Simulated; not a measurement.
Unnamed-code input:

Unnamed-code input:
```yaml
crystal:
  lattice:
    - [-2.3685447957, 3.6925138615, 4.1425447405]
    - [2.3685447957, -3.6925138615, 4.1425447405]
    - [2.3685447957, 3.6925138615, -4.1425447405]
  atoms:
    - { symbol: La, position: [0.2339562576, 0.4839562576, 0.75] }
    - { symbol: La, position: [0.7660437424, 0.5160437424, 0.25] }
    - { symbol: Au, position: [0.351702491, 0.8345085406, 0.5171939505] }
    - { symbol: Au, position: [0.648297509, 0.1654914594, 0.4828060495] }
    - { symbol: Au, position: [0.8173145901, 0.8345085406, 0.9828060495] }
    - { symbol: Au, position: [0.1826854099, 0.1654914594, 0.0171939505] }
kpoints:
  mp_grid: { grid: [10, 10, 10] }
hamiltonian:
  xc: r2scan
  pseudopotentials: { kind: paw }
scf:
  occupations: { method: gaussian, width: 0.1 }
relax:
  f_tol: 0.01
  max_steps: 60
  cell: { stress_tol: 0.008 }
output: { eigenvalues: true }
```

Output (shortened):

```
Relaxation: its limit of steps is 60 (relax.max_steps)
Pseudopotentials: kind: paw
Pseudopotential: La, paw, valence charge 11
Pseudopotential: Au, paw, valence charge 19
Functional definition: r2SCAN
Crystal: 6 atoms, lattice volume = 144.921 Å³
Basis set: ecut = 500 eV, 3635 PW (Γ), exchange–correlation on 180×180×180 points (64 copies of the dense FFT grid, shifted against one another)
Bands: 59, of which v1, the nominal top of the filled ones, is band 49 counted from 1 (48 counted from 0)
Symmetry: 8 space group operations
Space group: Imma (ITA 74), of the structure as read, at distance tolerance 5.3e-5 Å
k-points: 171 of 1000
PAW frozen core: La, regenerated for the run's functional
PAW frozen core: Au, regenerated for the run's functional
Initial wavefunctions: pseudopotential atomic-orbital guess
Eigensolver: davidson
Functional: x = r2scan, c = r2scan; τ floored in thin density (d = 2e-4 eV/Å³)
all-band conjugate gradients solve this SCF's bands
SCF 1 converged in 8 iterations: F = -65188.700610 eV  dr2 = 4.36e-8
relax step   1: F+E_penalty+E_count = -65188.70060987 eV  Δ(F+E_penalty+E_count) = +0.000e0 eV  max|allowed force component| = 4.253e-3 eV/Å  Δτ_max = 0.0000 Å  P = +0.002 GPa  Ω = 144.921 Å³  (8 SCF iters, dr2 threshold 1.00e-7 eV, accepted)
density extrapolation: transplant  |δρ|_rms = 4.518e-2 e/Å³  SAD shift = 1.112e-2 e/Å³
Crystal: 6 atoms, lattice volume = 144.961 Å³
Basis set: ecut = 500 eV, 3643 PW (Γ), exchange–correlation on 180×180×180 points (64 copies of the dense FFT grid, shifted against one another)
Initial density: handed on by an earlier stage of this run
Initial wavefunctions: those handed on with the density
SCF 2 converged in 9 iterations: F = -65188.700794 eV  dr2 = 5.03e-9
relax step   2: F+E_penalty+E_count = -65188.70079404 eV  Δ(F+E_penalty+E_count) = -1.842e-4 eV  max|allowed force component| = 1.046e-2 eV/Å  Δτ_max = 0.0040 Å  P = +0.002 GPa  Ω = 144.961 Å³  energy of the carried Pulay correction = -1.242e-5 eV  (9 SCF …
density extrapolation: transplant  |δρ|_rms = 4.517e-2 e/Å³  SAD shift = 3.592e-2 e/Å³
Crystal: 6 atoms, lattice volume = 145.067 Å³
SCF 3 converged in 10 iterations: F = -65188.701049 eV  dr2 = 3.24e-10
relax step   3: F+E_penalty+E_count = -65188.70104889 eV  Δ(F+E_penalty+E_count) = -2.549e-4 eV  max|allowed force component| = 2.707e-3 eV/Å  Δτ_max = 0.0130 Å  P = +0.009 GPa  Ω = 145.067 Å³  energy of the carried Pulay correction = -4.550e-5 eV  (10 SCF …
density extrapolation: transplant  |δρ|_rms = 4.515e-2 e/Å³  SAD shift = 2.218e-2 e/Å³
Crystal: 6 atoms, lattice volume = 145.247 Å³
SCF 4 converged in 10 iterations: F = -65188.701071 eV  dr2 = 6.34e-11
relax step   4: F+E_penalty+E_count = -65188.70107146 eV  Δ(F+E_penalty+E_count) = -2.257e-5 eV  max|allowed force component| = 3.037e-3 eV/Å  Δτ_max = 0.0080 Å  P = -0.031 GPa  Ω = 145.247 Å³  energy of the carried Pulay correction = -1.043e-4 eV  (10 SCF …
density extrapolation: transplant  |δρ|_rms = 4.510e-2 e/Å³  SAD shift = 2.914e-2 e/Å³
Crystal: 6 atoms, lattice volume = 145.178 Å³
SCF 5 converged in 10 iterations: F = -65188.701150 eV  dr2 = 1.69e-10
relax step   5: F+E_penalty+E_count = -65188.70114980 eV  Δ(F+E_penalty+E_count) = -7.835e-5 eV  max|allowed force component| = 1.447e-3 eV/Å  Δτ_max = 0.0123 Å  P = +0.058 GPa  Ω = 145.178 Å³  energy of the carried Pulay correction = -8.284e-5 eV  (10 SCF …
density extrapolation: transplant  |δρ|_rms = 4.513e-2 e/Å³  SAD shift = 2.568e-2 e/Å³
Crystal: 6 atoms, lattice volume = 145.337 Å³
Basis set: ecut = 500 eV, 3663 PW (Γ), exchange–correlation on 180×180×180 points (64 copies of the dense FFT grid, shifted against one another)
SCF 6 converged in 10 iterations: F = -65188.701142 eV  dr2 = 7.88e-11
relax step   6: F+E_penalty+E_count = -65188.70114243 eV  Δ(F+E_penalty+E_count) = +7.374e-6 eV  max|allowed force component| = 5.992e-4 eV/Å  Δτ_max = 0.0093 Å  P = +0.012 GPa  Ω = 145.337 Å³  energy of the carried Pulay correction = -1.343e-4 eV  (10 SCF …
density extrapolation: transplant  |δρ|_rms = 4.508e-2 e/Å³  SAD shift = 1.832e-2 e/Å³
Crystal: 6 atoms, lattice volume = 145.396 Å³
SCF 7 converged in 10 iterations: F = -65188.701132 eV  dr2 = 7.50e-11
relax step   7: F+E_penalty+E_count = -65188.70113166 eV  Δ(F+E_penalty+E_count) = +1.077e-5 eV  max|allowed force component| = 1.566e-3 eV/Å  Δτ_max = 0.0066 Å  P = -0.001 GPa  Ω = 145.396 Å³  energy of the carried Pulay correction = -1.530e-4 eV  (10 SCF …
density extrapolation: transplant  |δρ|_rms = 4.507e-2 e/Å³  SAD shift = 1.479e-2 e/Å³
Crystal: 6 atoms, lattice volume = 145.484 Å³
SCF 8 converged in 11 iterations: F = -65188.701085 eV  dr2 = 7.07e-13
relax step   8: F+E_penalty+E_count = -65188.70108534 eV  Δ(F+E_penalty+E_count) = +4.632e-5 eV  max|allowed force component| = 5.492e-3 eV/Å  Δτ_max = 0.0085 Å  P = -0.032 GPa  Ω = 145.484 Å³  energy of the carried Pulay correction = -1.815e-4 eV  (11 SCF …
density extrapolation: transplant  |δρ|_rms = 4.504e-2 e/Å³  SAD shift = 8.980e-3 e/Å³
Crystal: 6 atoms, lattice volume = 145.412 Å³
SCF 9 converged in 12 iterations: F = -65188.701128 eV  dr2 = 2.06e-13
relax step   9: F+E_penalty+E_count = -65188.70112795 eV  Δ(F+E_penalty+E_count) = +3.708e-6 eV  max|allowed force component| = 3.973e-5 eV/Å  Δτ_max = 0.0028 Å  P = -0.002 GPa  Ω = 145.412 Å³  energy of the carried Pulay correction = -1.583e-4 eV  (12 SCF iters, accepted)
Crystal: 6 atoms, lattice volume = 145.412 Å³
Initial wavefunctions: pseudopotential atomic-orbital guess (no wavefunctions were taken with the density)
SCF 10 converged in 8 iterations: F = -65188.701299 eV  dr2 = 2.68e-13
relax step  10: F+E_penalty+E_count = -65188.70129880 eV  Δ(F+E_penalty+E_count) = -1.708e-4 eV  max|allowed force component| = 3.249e-5 eV/Å  Δτ_max = 0.0000 Å  P = -0.001 GPa  Ω = 145.412 Å³  stress off target by 3.07e-3 GPa  SCF on the basis re-selected at …
SCF converged after 8 iterations
Free energy (F): -65188.701299 eV
Harris-Foulkes:  -65188.701299 eV  (|F-HF|=0.00e0)
Internal energy: -65188.680887 eV  (E = F + TS)
E sigma→0 (E₀):  -65188.691093 eV
Entropy (-TS):   -0.020412 eV (-3.402 meV/atom)
Fermi energy:    15.390687 eV
--- Per-component energies (eV) ---
  E_band       = -1335.959093
  E_kinetic    = 2805.044937
  E_local      = -10364.393277  (includes V_loc(G=0)·N_el)
  E_nonlocal   = 481.042942
  E_hartree    = 4409.234689
  E_xc         = -1140.010926
  E_vxc        = -1555.225510  (∫ρ·V_xc dr)
  E_paw        = -49796.107786  (= ΣΔE_a)
  E_vpaw       = -1623.342870  (= ΣTr[D̂ρ^β])
  E_aug_tail   = 0.003198  (compensation charges beyond the density's cutoff)
  E_vtau       = 102.442101  (kinetic-family band-sum trace: ∫τ·v_τ [+ j·A + Jᵃ·Aᵃ] dr)
  E_ewald      = -11582.926393
  E_core_change = -0.568270  (= ΣΔE_core)
  E_smearing   = -0.020412  (= −TS)
  E_closure    = 0.000000  (closes the sum)
  Σ components = -65188.701299   (vs F -65188.701299, Δ=0.00e0)
--- Forces (eV/Å), atoms counted from 1 ---
  atom   1  La     0.00000000     0.00000000     0.00001996
  atom   2  La     0.00000000     0.00000000    -0.00001996
  atom   3  Au     0.00000000    -0.00003249     0.00001380
  atom   4  Au     0.00000000     0.00003249    -0.00001380
  atom   5  Au     0.00000000     0.00003249     0.00001380
  atom   6  Au     0.00000000    -0.00003249    -0.00001380
  max |Σ_I F_I| component: 0.0 eV/Å
--- Stress (GPa, compression-positive) ---
       -0.003072       0.000000       0.000000
        0.000000       0.000754       0.000000
        0.000000       0.000000      -0.001442
  P = ⅓ Tr σ = -0.0013 GPa (-0.013 kbar)
  The stress holds the Pulay correction. Without it, at fixed plane waves, as pw.x and ABINIT print it: P = -0.0524 GPa
  The stress includes an estimate of the error left by incomplete SCF convergence (largest component 0.0000 GPa).
--- Band table (eV; the first three rows and the last of 171) ---
  k-point 0: bands = ["-92.6307", "-92.6260", "-92.6213", "-92.6167", "-43.5507", "-43.5411", "-43.5366", "-43.4945", "-43.4574", "-43.4505", "-43.4416", "-43.4259", "-43.4254", "-43.3954", "-43.3855", "-43.3849", "-18.9026", "-18.8188", "-2.6383", "-2.1479", …
  k-point 1: bands = ["-92.6305", "-92.6258", "-92.6215", "-92.6170", "-43.5515", "-43.5391", "-43.5374", "-43.4910", "-43.4574", "-43.4498", "-43.4419", "-43.4306", "-43.4260", "-43.3973", "-43.3848", "-43.3828", "-18.9000", "-18.8205", "-2.6188", "-2.1603", …
  k-point 2: bands = ["-92.6298", "-92.6251", "-92.6222", "-92.6176", "-43.5531", "-43.5398", "-43.5330", "-43.4814", "-43.4581", "-43.4480", "-43.4428", "-43.4411", "-43.4277", "-43.4030", "-43.3829", "-43.3787", "-18.8926", "-18.8255", "-2.5629", "-2.1879", …
  k-point 170: bands = ["-92.6307", "-92.6261", "-92.6214", "-92.6167", "-43.5511", "-43.5407", "-43.5361", "-43.4950", "-43.4626", "-43.4451", "-43.4365", "-43.4304", "-43.4267", "-43.3951", "-43.3853", "-43.3850", "-18.8932", "-18.8235", "-2.7054", …
  band table: 59 of 59 bands, residual norms ≤ 1.0e-3 eV
--- Relaxed structure (9 steps of the walk, 8 accepted, 1 SCFs on fresh bases) ---
  F+E_penalty+E_count = -65188.70129880 eV   max|allowed force component| = 3.249e-5 eV/Å   (the final SCF, on the basis selected at the relaxed cell)
to start a new deck from the relaxed geometry:
  cell:  # Å, volume = 145.4117 Å³
    - [-2.362540996533318, 3.7072954598718932, 4.150521664536602]
    - [2.362540996533318, -3.7072954598718932, 4.150521664536602]
    - [2.362540996533318, 3.7072954598718932, -4.150521664536602]
  atoms:
    - { symbol: La, position: [0.24035320591200607, 0.4903532059120061, 0.75] }
    - { symbol: La, position: [0.7596467940879938, 0.5096467940879938, 0.24999999999999997] }
    - { symbol: Au, position: [0.34459053219834895, 0.8345624827866815, 0.5100280494116674] }
    - { symbol: Au, position: [0.6554094678016509, 0.16543751721331826, 0.48997195058833265] }
    - { symbol: Au, position: [0.8245344333750142, 0.8345624827866815, 0.9899719505883326] }
    - { symbol: Au, position: [0.17546556662498564, 0.16543751721331829, 0.010028049411667343] }
```

Cost: very roughly 30 core-minutes on shared cores.

The workflow started from a Materials Project entry (that database holds measured and hypothetical structures alike); the Crystallography Open Database copy checked does not list it. Its standing as an ambient phase is unchecked. Symmetry was held in the r²SCAN relaxation; its stability against distortions is not shown here. Spin–orbit coupling is left out wherever it is not named.

Potentials: the later of the program's two PAW sets.

The unnamed code is a plane-wave DFT program.
